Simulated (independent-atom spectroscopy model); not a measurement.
**Photoelectron survey of ErInPt**

Material: ErInPt, density 12.642 g/cm³ (from a cell in the Crystallography Open Database). Simulated without chemical shifts from Dirac-Slater cross sections, dipole angular factors and TPP-2M paths; analyser transmission is flat. The TPP-2M gap parameter is set to 0, which shortens the paths if the solid is an insulator. At this photon energy non-dipole terms are ignored and TPP-2M is extrapolated. Listed are full shells bound by more than 14 eV, with kinetic energy above 150 eV and area above 1 % of the strongest (a doublet is listed only if both partners pass the cuts on binding and kinetic energy, and then whole if its stronger partner passes 1 %); Auger lines and the 2s levels of N, O and F are left out, and shallow levels are bands in real solids.

Input settings:

```yaml
task: "xps"
elements: ["Er", "In", "Pt"]
counts: [1, 1, 1]
density: 12.642   # g/cm^3
photon_energy: 2984.3   # eV
source_analyser_angle: 60   # deg
valence_electrons: 22
tpp_gap_parameter: 0.0   # eV
```

Conditions: photon energy 2984.3 eV, 60° between source and analyser.

| binding energy (eV) | assignment | relative intensity |
| --- | --- | --- |
| 16.9 | In 4d5/2 | 2.6 |
| 17.7 | In 4d3/2 | 1.9 |
| 24.7 | Er 5p3/2 | 2.5 |
| 31.4 | Er 5p1/2 | 1.3 |
| 50.6 | Er 5s | 1.4 |
| 51.7 | Pt 5p3/2 | 4.8 |
| 65.3 | Pt 5p1/2 | 2.4 |
| 71.2 | Pt 4f7/2 | 12.2 |
| 73.5 | In 4p | 9.0 |
| 74.5 | Pt 4f5/2 | 9.7 |
| 101.7 | Pt 5s | 2.3 |
| 122.9 | In 4s | 3.2 |
| 167.6 | Er 4d | 35.4 |
| 314.6 | Pt 4d5/2 | 36.8 |
| 320.2 | Er 4p3/2 | 18.3 |
| 331.6 | Pt 4d3/2 | 26.4 |
| 366.2 | Er 4p1/2 | 9.2 |
| 443.9 | In 3d5/2 | 20.4 |
| 449.8 | Er 4s | 7.5 |
| 451.4 | In 3d3/2 | 14.3 |
| 519.4 | Pt 4p3/2 | 25.1 |
| 609.1 | Pt 4p1/2 | 11.3 |
| 665.3 | In 3p3/2 | 28.7 |
| 703.2 | In 3p1/2 | 14.9 |
| 725.4 | Pt 4s | 8.9 |
| 827.2 | In 3s | 12.4 |
| 1409.0 | Er 3d5/2 | 85.5 |
| 1453.0 | Er 3d3/2 | 59.7 |
| 1812.0 | Er 3p3/2 | 42.1 |
| 2006.0 | Er 3p1/2 | 17.3 |
| 2122.0 | Pt 3d5/2 | 100.0 |
| 2202.0 | Pt 3d3/2 | 66.0 |
| 2206.0 | Er 3s | 10.4 |
